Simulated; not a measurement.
CdCl2-type GdTe₂

Computed with an electronic-structure code (plane waves, PAW, 420 eV cutoff): PBE+U (U_eff = 6 eV on Gd 4f), scalar-relativistic, collinear spin, 4×4×4 k-mesh, Gaussian smearing of 0.05 eV. The datasets are the program's generated set soft_2.

```
CELL_PARAMETERS angstrom
2.29174 1.32314 6.05545
-2.29174 1.32314 6.05545
0.00000 -2.64628 6.05545
ATOMIC_POSITIONS crystal
Gd 0.00000 0.00000 0.00000
Te 0.24438 0.24438 0.24438
Te 0.75562 0.75562 0.75562
```

The start was a prototype's sites filled with these elements, not a measured cell.

Starting moments: Gd 7.8 μB on each such atom, all parallel.

The open shells were started in several ways at this geometry:
- carried from the relaxation
- from atoms, symmetry kept, no search for lower states
- from atoms, default search
- from atoms, wider search

**Question.** Do they end in different states?

**Answer.** No. All 4 end within 0.5 meV/atom, with a gap of zero (metallic), spin moments Gd 7.05; Te -0.09 μB and occupations Gd1 up: 1.00 1.00 1.00 1.00 1.00 1.00 1.00; Gd1 down: 0.00 0.00 0.00 0.00 0.01 0.01 0.01.

For elements this heavy, spin–orbit coupling would shift levels and gaps; it isn't included here. Site moments are of spin, integrated over atomic spheres. The structure is layered, and this functional has no dispersion term, so the layers' spacing is poorly fixed, often too long, and so is what hangs on it. The k-mesh is coarse, so small energy differences aren't converged.

Timing: 5 of the runs behind this (inputs of 3 atoms) took 4.7 to 86 s of wall time each (median 6.8 s), on 2 threads of Arm Neoverse V2. Launch command: `dft run input.yaml --threads 2 --pin off --max-ram 2662MiB --backend cpu --events-out ev --progress --plain --runs-dir out`. The hosts were shared with other jobs. The program was a development build.
